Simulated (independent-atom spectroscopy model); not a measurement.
# K₂ZrSi₃O₉: electron backscattering and penetration

Material: K₂ZrSi₃O₉, density 2.977 g/cm³ (from a DFT-relaxed cell). Simulated by single-scattering Monte Carlo in a thick homogeneous target (6000 tracks per energy, so values carry statistical noise): Dirac partial-wave elastic cross sections of free atoms and continuous slowing down by the Joy-Luo formula, without straggling or secondary electrons. Tracks are followed down to 3 % of the beam energy or 100 eV, whichever is larger.

Input settings:

```yaml
task: "sem"
elements: ["K", "Zr", "Si", "O"]
counts: [2, 1, 3, 9]
density: 2.977   # g/cm^3
beam_energy: [3, 7, 20]   # keV
tilt: 0   # deg
```

Beam tilt 0° from the normal.

| beam (keV) | backscatter coefficient | mean exit energy / beam energy | depth holding 99 % of tracks (nm) | median deposition depth (nm) | radius holding 90 % of exits (nm) |
| --- | --- | --- | --- | --- | --- |
| 3 | 0.19 | 0.64 | 130 | 45 | 68 |
| 7 | 0.20 | 0.64 | 490 | 170 | 280 |
| 20 | 0.18 | 0.64 | 2900 | 1000 | 1700 |

Run: 1.1 s of CPU time on 1 thread of Intel(R) Xeon(R) Processor @ 2.60GHz (shared host), peak memory 0.87 GiB.
